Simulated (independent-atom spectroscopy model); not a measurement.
**X-ray fluorescence of Li₅VO₄F**

Material: Li₅VO₄F, density 2.661 g/cm³ (from a DFT-relaxed cell). Calculated with the Sherman equation for a thick sample under monochromatic light: primary fluorescence only, ideal detector. Only a fixed set of main lines is modelled (Kα, Kβ; from Sc Lℓ, Lη, Lα, Lβ1-4,6,15, Lγ1-3; from Gd Mα and Mβ, which are rough), and Siegbahn partners within 80 eV are merged at their weighted mean. Lines under 1 keV or 0.3 % are left out.

Conditions: 15 keV photons, incidence 30°, take-off 60° from the surface.

```csv
energy (keV),assignment,relative intensity,depth (μm)
4.950,"V Kα1,2",100.0,42
5.427,"V Kβ1,3",15.8,50
```

The depth is the 1/e sampling depth of each line in this geometry.

No peak is listed for Li, O, F: its lines are not excited, lie outside the range or fall under the cut.
